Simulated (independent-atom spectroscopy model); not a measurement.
Simulated ion backscattering from a thin film (Rutherford cross sections with L'Ecuyer screening, mean atomic weights, no energy loss or resonances); ideal resolution, and atoms about as light as the ion give no peak. Conditions: 2 MeV ⁷Li ions, scattering angle 170°.

Question: Which composition gives this spectrum?

| energy (keV) | relative intensity |
| --- | --- |
| 309 | 0.63 |
| 827 | 6.9 |
| 1636 | 47.5 |
| 1750 | 100.0 |

In this model the signal per atom, relative to the largest, is 0.00627 for the peak at 309, 0.0346 for the peak at 827, 0.475 for the peak at 1636, 1.00 for the peak at 1750.

A. La₂Bi₂S₃O
B. La₂BiS₃O
C. La₂BiS₂O₂
D. LaBiS₂O

Answer: D. Assignments: 309 O, 827 S, 1636 La, 1750 Bi. Intensity over signal per atom gives O 0.63/0.00627 ≈ 100, S 6.9/0.0346 ≈ 200, La 47.5/0.475 ≈ 100, Bi 100.0/1.00 ≈ 100, in the ratio 1 : 2 : 1 : 1.
